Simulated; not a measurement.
HgBr₂:
```cif
data_Br8Hg4
_chemical_formula_sum 'Hg4 Br8'
_space_group_name_H-M_alt 'Cmc21'
_space_group_IT_number 36
_space_group_name_Hall 'C 2c -2'
_cell_length_a 4.55049
_cell_length_b 6.86774
_cell_length_c 12.60079
_cell_angle_alpha 90.000
_cell_angle_beta 90.000
_cell_angle_gamma 90.000
loop_
_atom_site_label
_atom_site_type_symbol
_atom_site_symmetry_multiplicity
_atom_site_Wyckoff_symbol
_atom_site_fract_x
_atom_site_fract_y
_atom_site_fract_z
_atom_site_occupancy
Hg1 Hg 4 a 0.00000 0.16331 0.49604 1
Br1 Br 4 a 0.00000 0.10841 0.86585 1
Br2 Br 4 a 0.00000 0.56450 0.12610 1
```
(The calculation used a cell of 6 atoms; values per cell refer to that cell.)

Relaxed at zero pressure with DFT-r²SCAN+D4 with PAW potentials.

**Question.** The volume is raised by 6 % and shape and atoms relax at that volume. What pressure results, and how do the axes share the change?

**Answer.** -0.4 GPa; a 3.1 %, b 0.3 %, c 2.5 %; the energy rises by 3 meV/atom.

**Question.** The gap sampled on the k-mesh is 2.76 eV before. And after?

**Answer.** 2.89 eV.

**Question.** Give the new structure.

**Answer.** 
Space group Cmc2₁ (No. 36); a = 4.6922 Å, b = 6.8887 Å, c = 12.9141 Å, α = 90.00°, β = 90.00°, γ = 90.00°

| atom | site | symmetry | x | y | z |
|---|---|---|---|---|---|
| Hg | 4a | m.. | 0.0000 | 0.1628 | 0.4961 |
| Br | 4a | m.. | 0.0000 | 0.1066 | 0.8693 |
| Br | 4a | m.. | 0.0000 | 0.5669 | 0.1225 |

The phase is kept; no other phase was compared at this pressure.

Space group Cmc2_1. The workflow started from an entry of the Crystallography Open Database (COD). Its standing as an ambient phase is unchecked. Symmetry was held in the r²SCAN+D4 relaxation; its stability against distortions is not shown here. Scalar-relativistic: spin–orbit coupling is off unless named, which matters more the heavier the elements.

Potentials: the later of the program's two PAW sets.
